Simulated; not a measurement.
**Polymorphs of TiRuN2**

Computed with an electronic-structure code, DFT PBE, scalar-relativistic, plane waves, PAW. Settings: cutoff 420 eV, Γ-centred meshes spaced at most about 0.3 Å⁻¹, and about 0.25 Å⁻¹ or finer for metals (2π included), Gaussian smearing. Spin is collinear in cells that carry moments; the others ran without spin or lost their moments.

The zero of energy is the elements' standard structures at the same level (N₂ as a molecule); no fitted shifts are applied.

All energies are static (0 K, no zero-point motion). Only the structures computed here compete, so a lower one can exist. For metals, differences of a few meV/atom aren't resolved. The magnetic state reached may not be the lowest.

Invented guesses were relaxed alike, and ends that match in structure, energy and magnetic state were merged. ΔE counts from the first row. Coordination counts N atoms around Ru and Ti (those within 1.25 times the shortest such distance or 1.15 times the sum of covalent radii; a plus sign parts nearer from farther groups). The ends were matched against large subsets of the Crystallography Open Database and the Materials Project, so a missing match doesn't prove that a structure is unreported.

| # | reached from | type and space group | atoms | Å³/atom | coordination | ΔE (meV/atom) | gap on mesh (eV) | moments | in databases |
| --- | --- | --- | --- | --- | --- | --- | --- | --- | --- |
| 1 | HoCuSe2 type (P3m1) | P3m1 (No. 156) | 4 | 10.8 | Ti 3+3, Ru 4 | 0 | 0.00 | none | no match |
| 2 | CuHgO2 type (C2/m), changed on relaxing | R-3m (No. 166) | 4 | 9.6 | Ti 6, Ru 6 | 50 | 0.00 | none | no match |
| 3 | a cell proposed by chemical analogy | P-4m2 (No. 115) | 4 | 12.0 | Ti 4, Ru 4 | 54 | 0.00 | none | no match |
| 4 | a cell proposed by chemical analogy | chalcopyrite, I-42d (No. 122) | 8 | 12.0 | Ti 4, Ru 4 | 56 | 0.00 | none | no match |
| 5 | a cell proposed by chemical analogy | I4_1/amd (No. 141) | 8 | 9.8 | Ti 6, Ru 6 | 85 | 0.00 | none | no match |
| 6 | LiSbS2 type (P4/mmm) | P4/mmm (No. 123) | 4 | 9.8 | Ti 6, Ru 6 | 112 | 0.00 | parallel, 0.3 μB | no match |

The lowest: Space group P3m1 (No. 156), trigonal, a = 3.090 Å, c = 5.222 Å. Ti has 3 N at 2.00 Å, 3 N at 2.24 Å and 3 Ru at 2.91 Å; around Ru lie 4 N at 2.01–2.02 Å and 3 Ti at 2.91 Å; N on its first site is surrounded by 3 Ti at 2.00 Å and 1 Ru at 2.02 Å; N on its second site has 3 Ru at 2.01 Å and 3 Ti at 2.24 Å. Its energy over the elements is −0.57 eV/atom. Whether it is stable depends on the other phases of the system, which aren't compared here. An observed structure of this formula, if there is one, may be missing.

```cif
data_structure
_symmetry_space_group_name_H-M 'P3m1'
_symmetry_Int_Tables_number 156
_cell_length_a 3.0898
_cell_length_b 3.0898
_cell_length_c 5.2217
_cell_angle_alpha 90.000
_cell_angle_beta 90.000
_cell_angle_gamma 120.000
_cell_volume 43.17
loop_
_atom_site_label
_atom_site_type_symbol
_atom_site_symmetry_multiplicity
_atom_site_Wyckoff_symbol
_atom_site_fract_x
_atom_site_fract_y
_atom_site_fract_z
_atom_site_occupancy
Ti1 Ti 1 a 0.00000 0.00000 0.96133 1
Ru1 Ru 1 b 0.33333 0.66667 0.40118 1
N1 N 1 b 0.33333 0.66667 0.78725 1
N2 N 1 c 0.66667 0.33333 0.22225 1
```

The second: Space group R-3m (No. 166), trigonal, a = 3.171 Å, c = 13.264 Å. Around Ti lie 6 N at 2.14 Å and 6 Ru at 2.87 Å; around Ru lie 6 N at 2.14 Å and 6 Ti at 2.87 Å; around N lie 3 Ru at 2.14 Å and 3 Ti at 2.14 Å. Counting N atoms around Ru and Ti, the first has Ti 3+3, Ru 4 and the second has Ti 6, Ru 6. Cells relaxed within their symmetry can be saddle points.

```
Ti Ru N
1.0
     1.58561    0.91545    4.42124
    -1.58561    0.91545    4.42124
     0.00000   -1.83091    4.42124
Ti Ru N
1 1 2
Direct
  0.00000 0.00000 0.00000
  0.50000 0.50000 0.50000
  0.75035 0.75035 0.75035
  0.24965 0.24965 0.24965
```

Some types were kept out of the candidates beforehand, so the set may lack a known form.
